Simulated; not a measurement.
Input file for the program:

Input:
```yaml
crystal:
  lattice:
    - [1.380320957, 0.7969286761, 6.6854038925]
    - [-1.380320957, 0.7969286761, 6.6854038925]
    - [0.0, -1.5938573522, 6.6854038925]
  atoms:
    - { symbol: Re, position: [0.0, 0.0, 0.0] }
    - { symbol: Re, position: [0.2223422771, 0.2223422771, 0.2223422771] }
    - { symbol: Re, position: [0.7776577229, 0.7776577229, 0.7776577229] }
kpoints:
  mp_grid: { grid: [17, 17, 17] }
  band_path:
    path:
      - [[0.0, 0.0, 0.0], [0.5, 0.5, 0.5], [0.8238602284, 0.1761397716, 0.5]]  # Γ-T-H_2
      - [[0.5, -0.1761397716, 0.1761397716], [0.5, 0.0, 0.0], [0.0, 0.0, 0.0], [0.3380698858, -0.3380698858, 0.0]]  # H_0-L-Γ-S_0
      - [[0.6619301142, 0.0, 0.3380698858], [0.5, 0.0, 0.5], [0.0, 0.0, 0.0]]  # S_2-F-Γ
    npoints: 16
hamiltonian:
  xc: r2scan
  pseudopotentials: { kind: paw }
scf:
  n_extra_bands: 8
  convergence: { dr2_threshold: 0.0000000001 }
  occupations: { method: gaussian, width: 0.1 }
checkpoint: { write: metal.run }
output:
  forces: true
  stress: true
  eigenvalues: true
  cutoff_correction: 700 eV
  dos:
    e_range: [-15.0, 12.0]
    de: 0.05
    nscf_kmesh: { grid: [26, 26, 26] }
    projected: { site_lists: { cell: [Re] } }
```

Output (shortened):

```
basis.fft_grid_basis auto: the FFT boxes are laid along the combinations [[1, 0, -1], [0, 1, -1], [0, 0, 1]] of the cell's own vectors, 2.761, 2.761 and 6.873 …
Pseudopotential: Re, paw, valence charge 15
Functional definition: r2SCAN
Crystal: 3 atoms, lattice volume = 44.124 Å³
Basis set: ecut = 500 eV, 1099 PW (Γ), FFT grids on a1−a3, a2−a3, a3, exchange–correlation on 96×96×216 points (64 copies of the dense FFT grid, shifted against one another)
Bands: 31, of which v1, the nominal top of the filled ones, is band 23 counted from 1 (22 counted from 0)
Symmetry: 12 space group operations
Space group: R-3m (ITA 166), of the structure as read, at distance tolerance 3.5e-5 Å
k-points: 489 of 4913
SCF iter   1: F=—  HF=-32642.357257 eV  |F-HF|=—  |Δ(HF+E_count)|=         —  Δρ=9.92e-3  dr2=1.95e-2  dr2_τ=2.50e-1  ethr=1.77e-3  ⟨swp⟩=5.7  Hψ=63546  notcnv=0  defer=12
preconditioner: auto → Kerker (q_TF=auto, 2.737 Å⁻¹)
SCF iter   2: F=—  HF=-32642.408975 eV  |F-HF|=—  |Δ(HF+E_count)|=   5.17e-2  Δρ=5.89e-3  dr2=6.17e-3  dr2_τ=7.59e-4  ethr=4.33e-5  ⟨swp⟩=2.0  Hψ=24255  notcnv=0  defer=410
SCF iter   3: F=—  HF=-32642.413680 eV  |F-HF|=—  |Δ(HF+E_count)|=   4.70e-3  Δρ=7.65e-4  dr2=1.32e-4  dr2_τ=2.01e-5  ethr=1.37e-5  ⟨swp⟩=2.8  Hψ=24770  notcnv=0  defer=410
SCF iter   4: F=—  HF=-32642.413811 eV  |F-HF|=—  |Δ(HF+E_count)|=   1.31e-4  Δρ=1.53e-4  dr2=6.74e-6  dr2_τ=3.05e-6  ethr=2.93e-7  ⟨swp⟩=2.0  Hψ=19555  notcnv=0  defer=410
SCF iter   5: F=—  HF=-32642.413815 eV  |F-HF|=—  |Δ(HF+E_count)|=   3.83e-6  Δρ=5.05e-5  dr2=3.73e-6  dr2_τ=4.62e-7  ethr=1.50e-8  ⟨swp⟩=2.8  Hψ=25510  notcnv=0  defer=410
SCF iter   6: F=—  HF=-32642.413815 eV  |F-HF|=—  |Δ(HF+E_count)|=   2.33e-7  Δρ=2.10e-5  dr2=2.65e-7  dr2_τ=5.07e-8  ethr=8.30e-9  ⟨swp⟩=1.0  Hψ=14340  notcnv=0  defer=410
SCF iter   7: F=—  HF=-32642.413815 eV  |F-HF|=—  |Δ(HF+E_count)|=   1.10e-8  Δρ=4.55e-6  dr2=7.82e-9  dr2_τ=2.19e-9  ethr=5.90e-10  ⟨swp⟩=2.4  Hψ=19702  notcnv=0  defer=410
SCF iter   8: F=—  HF=-32642.413815 eV  |F-HF|=—  |Δ(HF+E_count)|=   2.24e-9  Δρ=1.06e-6  dr2=5.54e-10  dr2_τ=3.08e-11  ethr=1.74e-11  ⟨swp⟩=2.0  Hψ=19626  notcnv=0  defer=410
SCF iter   9: F=-32642.413815 eV  HF=-32642.413815 eV  |F-HF|=1.82e-11  |Δ(HF+E_count)|=  1.46e-10  Δρ=2.46e-7  dr2=4.07e-11  dr2_τ=2.15e-12  ethr=1.00e-12  ⟨swp⟩=8.4  Hψ=56793  notcnv=0
SCF 1 converged in 9 iterations: F = -32642.413815 eV  dr2 = 4.07e-11
NSCF: frozen V_eff on 115 k-points
NSCF: frozen V_eff on 1652 k-points
SCF converged after 9 iterations
Free energy (F): -32642.413815 eV
Harris-Foulkes:  -32642.413815 eV  (|F-HF|=1.82e-11)
Internal energy: -32642.402416 eV  (E = F + TS)
E sigma→0 (E₀):  -32642.408116 eV
Entropy (-TS):   -0.011398 eV (-3.799 meV/atom)
Estimated correction to a cutoff of 700 eV: -0.004253 eV
Fermi energy:    23.901142 eV
--- Per-component energies (eV) ---
  E_band       = -261.255882
  E_kinetic    = 1625.716780
  E_local      = -2274.777987  (includes V_loc(G=0)·N_el)
  E_nonlocal   = 147.898772
  E_hartree    = 817.468479
  E_xc         = -1161.085404
  E_vxc        = -1022.569089  (∫ρ·V_xc dr)
  E_paw        = -26067.489354  (= ΣΔE_a)
  E_vpaw       = -425.829671  (= ΣTr[D̂ρ^β])
  E_aug_tail   = -0.000102  (compensation charges beyond the density's cutoff)
  E_vtau       = 53.368509  (kinetic-family band-sum trace: ∫τ·v_τ [+ j·A + Jᵃ·Aᵃ] dr)
  E_ewald      = -5728.720989
  E_core_change = -1.412612  (= ΣΔE_core)
  E_smearing   = -0.011398  (= −TS)
  E_closure    = 0.000000  (closes the sum)
  Σ components = -32642.413815   (vs F -32642.413815, Δ=0.00e0)
  [band-id]    e_kinetic+e_local+e_nonlocal+2·e_hartree+e_vxc+e_vpaw+e_augmentation_tail+e_vtau = -261.255829   (vs E_band -261.255882, Δ=5.27e-5)
--- Forces (eV/Å), atoms counted from 1 ---
  atom   1  Re     0.00000000     0.00000000     0.00000000
  atom   2  Re     0.00000000     0.00000000    -0.00153845
  atom   3  Re     0.00000000     0.00000000     0.00153845
  max |Σ_I F_I| component: 2.17e-19 eV/Å
--- Stress (GPa, compression-positive) ---
        0.000304       0.000000       0.000000
        0.000000       0.000304       0.000000
        0.000000       0.000000       0.003305
  P = ⅓ Tr σ = 0.0013 GPa (0.013 kbar)
--- Band table (eV; the first three rows and the last of 489) ---
  k-point 0: bands = ["-57.9426", "-57.8337", "-57.7974", "-19.5660", "-19.5206", "-18.7253", "-18.7253", "-18.6472", "-18.6472", "-18.5287", "-18.5287", "-18.5179", "13.4558", "16.6860", "16.7435", "21.8934", "21.8934", "21.9540", "21.9731", "22.2045", …
  k-point 1: bands = ["-57.9389", "-57.8314", "-57.7950", "-19.5692", "-19.5062", "-18.7554", "-18.7345", "-18.6748", "-18.6563", "-18.5645", "-18.5340", "-18.5239", "13.6089", "16.8181", "16.9067", "21.4770", "21.6366", "21.8764", "22.0068", "22.0674", …
  k-point 2: bands = ["-57.9284", "-57.8246", "-57.7882", "-19.5682", "-19.4791", "-18.8414", "-18.7608", "-18.7495", "-18.6823", "-18.6654", "-18.5492", "-18.5414", "14.0521", "17.1914", "17.3611", "20.7685", "21.0601", "21.5297", "21.8452", "22.3255", …
  k-point 488: bands = ["-57.9264", "-57.8621", "-57.7768", "-19.8481", "-18.9038", "-18.8749", "-18.7725", "-18.7543", "-18.6207", "-18.6098", "-18.5761", "-18.5608", "14.8230", "14.9489", "17.0212", "21.3141", "21.4951", "21.8226", "22.0652", "22.2742", …
```

Cost: very roughly 4 core-minutes on shared cores.

The workflow started from a Materials Project entry (that database holds measured and hypothetical structures alike); the Crystallography Open Database copy checked does not list it. It is not the phase usual at ambient conditions (space group No. 194). Symmetry was held in the r²SCAN relaxation; whether a distortion lowers the energy is not shown. The run is not spin-polarised. Spin–orbit coupling is left out wherever it is not named.

Potentials: the later of the program's two PAW sets.

The program is a plane-wave DFT code.
